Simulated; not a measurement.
CrN:
```
CrN
1.0
    2.96585     0.00000     0.00000
    0.00000     4.01519     0.00000
    0.00000     0.00000     5.62054
Cr N
4 4
Direct
  0.50000   0.50000   0.84937
  0.00000   0.00000   0.15063
  0.50000   0.50000   0.34937
  0.00000   0.00000   0.65063
  0.00000   0.50000   0.10520
  0.50000   0.00000   0.89480
  0.50000   0.00000   0.39480
  0.00000   0.50000   0.60520
```
The run is spin-polarised; directions of the spins, atom by atom: ↓ ↓ ↑ ↑ 0 0 0 0.

Relaxed with PBEsol. Special points in fractions of this cell's reciprocal vectors: Γ (0.000, 0.000, 0.000); X (0.500, 0.000, 0.000); S (0.500, 0.500, 0.000); Y (0.000, 0.500, 0.000); Z (0.000, 0.000, 0.500); U (0.500, 0.000, 0.500); R (0.500, 0.500, 0.500); T (0.000, 0.500, 0.500).

### Question
List the band energies nearest the Fermi level at these points for PBEsol in a plane-wave PAW code.

### Answer
In eV from the Fermi level; about four levels below and three above (degenerate sets whole), none deeper than 8.9 eV; points with the same levels are listed once.

```tsv
k	below	above
Γ ↑	-1.24 -0.50 -0.34 -0.34	0.40 0.74 0.92
X ↑	-0.97 -0.97 -0.55 -0.55	0.42 0.42 1.59 1.59
S ↑	-0.63 -0.63 -0.12 -0.12	1.34 1.34 1.83 1.83
Y ↑	-2.40 -2.40 -0.38 -0.38	0.02 0.02 0.03 0.03
Z ↑	-1.51 -1.29 -0.87 -0.33	0.21 0.49 0.96
U ↑	-1.36 -1.36 -0.51 -0.51	0.99 0.99 1.62 1.62
R ↑	-0.66 -0.66 -0.12 -0.12	1.09 1.09 1.76 1.76
T ↑	-0.67 -0.67 -0.14 -0.14	0.48 0.48 1.25 1.25
```

Space group Pmmn. The first step of the workflow began from a Materials Project structure, measured or hypothetical; the Crystallography Open Database copy checked does not list it. COD files the formula under space group No. 225. Its standing as an ambient phase is unchecked. The PBEsol relaxation kept the symmetry of its start, as lowered by the spin order; its stability against distortions is not shown here. Magnetic state: antiferromagnetic, chosen from 5 collinear starts compared on coarse meshes (ties went to the first, and starts can fall back to one state), not a proven ground state. No Hubbard U is applied. Point labels and valley counts follow the cell and symmetry of the run, lower than the named group.

Potentials: the later of the program's two PAW sets.
